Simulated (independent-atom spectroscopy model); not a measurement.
# X-ray reflectivity of Be / InP

Model calculation of the specular X-ray reflectivity by Parratt recursion with Névot-Croce roughness and Henke factors; no beam divergence or background; θ is the grazing angle of incidence, not 2θ. Photon energy 10000 eV; layers from the top.

| layer | density (g/cm³) | thickness (nm) | roughness of its top (nm) |
| --- | --- | --- | --- |
| Be | 1.59 | 6.11 | 0.28 |
| InP | 4.81 | substrate | 0.94 |

(θ (°), log₁₀ R): (0.100, -0.01), (0.150, -0.02), (0.200, -0.06), (0.250, -0.68), (0.300, -1.77), (0.350, -2.39), (0.400, -2.57), (0.450, -2.62), (0.500, -2.69), (0.550, -2.81), (0.600, -2.98), (0.650, -3.20), (0.700, -3.48), (0.750, -3.84), (0.800, -4.34), (0.850, -5.14), (0.900, -5.83), (0.950, -5.07), (1.000, -4.77), (1.050, -4.66), (1.100, -4.66), (1.150, -4.72), (1.200, -4.84), (1.250, -5.00), (1.300, -5.19), (1.350, -5.38), (1.400, -5.54), (1.450, -5.64), (1.500, -5.68), (1.550, -5.70), (1.600, -5.73), (1.650, -5.77), (1.700, -5.82), (1.750, -5.89), (1.800, -5.97), (1.850, -6.05), (1.900, -6.13), (1.950, -6.20), (2.000, -6.27), (2.050, -6.34), (2.100, -6.40), (2.150, -6.46), (2.200, -6.52), (2.250, -6.58), (2.300, -6.64), (2.350, -6.70), (2.400, -6.77), (2.450, -6.83), (2.500, -6.89), (2.550, -6.95), (2.600, -7.01), (2.650, -7.07), (2.700, -7.13), (2.750, -7.19), (2.800, -7.26), (2.850, -7.32), (2.900, -7.38), (2.950, -7.44), (3.000, -7.50), (3.050, -7.56)

The reflectivity stays below one half from 0.25° on. Away from its ends the grid shows 1 minimum deeper than 0.02 in log₁₀ R, and log₁₀ R is -7.6 at 3.05°.
